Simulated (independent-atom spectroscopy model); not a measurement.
## CaIn₄Ir: ion backscattering

Material: CaIn₄Ir, density 8.229 g/cm³ (from a DFT-relaxed cell). Calculated for a thin film: kinematic factor at the mean atomic weight, Rutherford cross section in the laboratory frame with L'Ecuyer screening, area = atoms × cross section. Energy loss, isotope splitting and nuclear resonances are left out, resolution is ideal, and atoms about as light as the ion give no peak.

Input settings:

```yaml
task: "rbs"
elements: ["Ca", "In", "Ir"]
counts: [1, 4, 1]
density: 8.229   # g/cm^3
ion: "He"
ion_energy: 1.5   # MeV
scattering_angle: 160   # deg
```

Conditions: 1.5 MeV ⁴He ions, scattering angle 160°.

```
energy (keV)  assignment  relative intensity  kinematic factor  cross section (b/sr)
        1017          Ca                 4.1            0.6779                 0.958
        1310          In               100.0            0.8735                  5.80
        1384          Ir                61.2            0.9224                  14.2
```

**Question.** How do the shares of the listed intensity compare with the atomic fractions?

**Answer.** In: 60.5 % of the intensity, 66.7 % of the atoms; Ir: 37.0 % of the intensity, 16.7 % of the atoms; Ca: 2.5 % of the intensity, 16.7 % of the atoms. The Rutherford cross section grows roughly as Z².
